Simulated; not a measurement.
A run. Input:

Input:
```yaml
crystal:
  lattice:
    - [0.0, 1.9150473875, 1.9150473875]
    - [1.9150473875, 0.0, 1.9150473875]
    - [1.9150473875, 1.9150473875, 0.0]
  atoms:
    - { symbol: Rh, position: [0.0, 0.0, 0.0] }
kpoints:
  mp_grid: { grid: [18, 18, 18] }
  band_path:
    path:
      - [[0.0, 0.0, 0.0], [0.5, 0.0, 0.5], [0.625, 0.25, 0.625]]  # Γ-X-U
      - [[0.375, 0.375, 0.75], [0.0, 0.0, 0.0], [0.5, 0.5, 0.5], [0.5, 0.25, 0.75], [0.5, 0.0, 0.5]]  # K-Γ-L-W-X
    npoints: 18
basis: { xc_grid: 2 }
hamiltonian:
  xc: pbe
  pseudopotentials: { paw: { folder: ./paw }, kind: paw }
scf:
  n_extra_bands: 8
  convergence: { dr2_threshold: 0.0000000001 }
  occupations: { method: gaussian, width: 0.1 }
checkpoint: { write: metal.run }
output:
  forces: true
  stress: true
  eigenvalues: true
  cutoff_correction: 700 eV
  dos:
    e_range: [-15.0, 12.0]
    de: 0.05
    nscf_kmesh: { grid: [28, 28, 28] }
    projected: { site_lists: { cell: [Rh] } }
```

Output (shortened):

```
Pseudopotential: Rh, paw, valence charge 17
Functional definition: PBE
Crystal: 1 atoms, lattice volume = 14.047 Å³
Basis set: ecut = 420 eV, 283 PW (Γ), exchange–correlation on 40×40×40 points (8 copies of the dense FFT grid, shifted against one another)
Bands: 17, of which v1, the nominal top of the filled ones, is band 9 counted from 1 (8 counted from 0)
Symmetry: 48 space group operations
Space group: Fm-3m (ITA 225), of the structure as read, at distance tolerance 2.4e-5 Å
k-points: 195 of 5832
SCF iter   1: F=—  HF=-6403.417206 eV  |F-HF|=—  |Δ(HF+E_count)|=         —  Δρ=1.10e-1  dr2=1.60e0  ethr=3.10e-3  ⟨swp⟩=5.1  Hψ=16567  notcnv=0  defer=44
preconditioner: auto → none
SCF iter   2: F=—  HF=-6402.988511 eV  |F-HF|=—  |Δ(HF+E_count)|=   4.29e-1  Δρ=4.35e-2  dr2=1.52e-1  ethr=3.10e-3  ⟨swp⟩=2.7  Hψ=7461  notcnv=0  defer=613
SCF iter   3: F=—  HF=-6402.940649 eV  |F-HF|=—  |Δ(HF+E_count)|=   4.79e-2  Δρ=1.44e-2  dr2=8.68e-3  ethr=8.97e-4  ⟨swp⟩=2.6  Hψ=5428  notcnv=0  defer=613
SCF iter   4: F=—  HF=-6402.939838 eV  |F-HF|=—  |Δ(HF+E_count)|=   8.12e-4  Δρ=9.77e-4  dr2=5.96e-5  ethr=5.11e-5  ⟨swp⟩=1.0  Hψ=2742  notcnv=0  defer=613
SCF iter   5: F=—  HF=-6402.939846 eV  |F-HF|=—  |Δ(HF+E_count)|=   8.38e-6  Δρ=1.18e-4  dr2=6.54e-7  ethr=3.51e-7  ⟨swp⟩=2.1  Hψ=4334  notcnv=0  defer=613
SCF iter   6: F=—  HF=-6402.939847 eV  |F-HF|=—  |Δ(HF+E_count)|=   7.63e-7  Δρ=8.44e-6  dr2=2.54e-9  ethr=3.85e-9  ⟨swp⟩=2.0  Hψ=4652  notcnv=0  defer=613
SCF iter   7: F=-6402.939847 eV  HF=-6402.939847 eV  |F-HF|=2.36e-11  |Δ(HF+E_count)|=  3.93e-10  Δρ=1.65e-6  dr2=7.18e-11  ethr=1.00e-12  ⟨swp⟩=8.9  Hψ=15438  notcnv=0
SCF 1 converged in 7 iterations: F = -6402.939847 eV  dr2 = 7.18e-11
NSCF: frozen V_eff on 110 k-points
NSCF: frozen V_eff on 624 k-points
SCF converged after 7 iterations
Free energy (F): -6402.939847 eV
Harris-Foulkes:  -6402.939847 eV  (|F-HF|=2.36e-11)
Internal energy: -6402.932685 eV  (E = F + TS)
E sigma→0 (E₀):  -6402.936266 eV
Entropy (-TS):   -0.007162 eV (-7.162 meV/atom)
Estimated correction to a cutoff of 700 eV: -0.002065 eV
Fermi energy:    21.810585 eV
--- Per-component energies (eV) ---
  E_band       = -93.893107
  E_kinetic    = 536.714485
  E_local      = -1497.251230  (includes V_loc(G=0)·N_el)
  E_nonlocal   = 298.068024
  E_hartree    = 555.202437
  E_xc         = -201.676418
  E_vxc        = -253.072324  (∫ρ·V_xc dr)
  E_paw        = -3603.204240  (= ΣΔE_a)
  E_vpaw       = -288.756978  (= ΣTr[D̂ρ^β])
  E_aug_tail   = 0.000175  (compensation charges beyond the density's cutoff)
  E_ewald      = -2490.785918
  E_smearing   = -0.007162  (= −TS)
  E_closure    = 0.000000  (closes the sum)
  Σ components = -6402.939847   (vs F -6402.939847, Δ=0.00e0)
  [band-id]    e_kinetic+e_local+e_nonlocal+2·e_hartree+e_vxc+e_vpaw+e_augmentation_tail = -93.892974   (vs E_band -93.893107, Δ=1.33e-4)
--- Forces (eV/Å), atoms counted from 1 ---
  atom   1  Rh     0.00000000     0.00000000     0.00000000
  max |Σ_I F_I| component: 0.0 eV/Å
--- Stress (GPa, compression-positive) ---
        0.000063       0.000000       0.000000
        0.000000       0.000063       0.000000
        0.000000       0.000000       0.000063
  P = ⅓ Tr σ = 0.0001 GPa (0.001 kbar)
--- Band table (eV; the first three rows and the last of 195) ---
  k-point 0: bands = ["-57.0203", "-24.5100", "-24.5100", "-24.5100", "14.0063", "18.8219", "18.8219", "18.8219", "20.8392", "20.8392", "37.6375", "42.8480", "42.8480", "42.8480", "48.6192", "53.3920", "53.3920"]
  k-point 1: bands = ["-57.0173", "-24.5312", "-24.5129", "-24.5129", "14.1280", "18.7688", "18.8695", "18.8695", "20.8130", "20.8130", "37.8080", "42.1928", "43.0207", "43.0207", "49.3218", "52.6414", "53.0048"]
  k-point 2: bands = ["-57.0084", "-24.5918", "-24.5212", "-24.5212", "14.4777", "18.6357", "18.9940", "18.9940", "20.7570", "20.7570", "38.2620", "40.8058", "43.5228", "43.5228", "49.7708", "51.8944", "51.8944"]
  k-point 194: bands = ["-56.8835", "-24.9923", "-24.9244", "-24.7674", "16.8917", "17.6960", "18.5879", "20.7114", "22.7560", "30.5129", "31.9849", "32.8769", "34.2606", "46.4080", "47.6714", "50.7308", "56.3757"]
```

Cost: around 10 core-seconds (rough) on shared cores.

Symmetry was held in the PBE relaxation. No spin polarisation was allowed. Scalar-relativistic: spin–orbit coupling is off unless named, which matters more the heavier the elements.

Potentials: the earlier of the program's two PAW sets.

The program is a plane-wave DFT code.
